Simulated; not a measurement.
SiB (wurtzite, P6_3mc) at seven volumes, the unnamed program at the r²SCAN level (PAW), shape and atoms relaxed at each. One row is withheld.

```csv
V (Å³/atom),P (GPa)
11.581,?
11.963,8.59
12.345,3.84
12.727,0.00
13.108,-3.51
13.490,-6.60
13.872,-9.33
```

Task: Fit the shown pressures and predict the withheld one.

Result: Third-order Birch–Murnaghan: P = (3/2)B₀(x^(7/2) − x^(5/2))[1 + (3/4)(B′ − 4)(x − 1)] with x = (V₀/V)^(2/3). Least squares on the six rows gives V₀ = 12.722 Å³/atom, B₀ = 124.9 GPa, B′ = 3.45. At V = 11.581, x = 1.0646 and P = 13.79 GPa. The run itself gave 14.04 GPa.

The workflow started from a Materials Project entry (that database holds measured and hypothetical structures alike); the Crystallography Open Database copy checked does not list it. The cell was relaxed with r²SCAN under the symmetry of its start. At this level the phase is mechanically unstable. Its formation energy is positive too, so it is neither stable nor metastable at this level, and the pressures are those of a hypothetical structure held by its symmetry.

Potentials: the later of the program's two PAW sets.
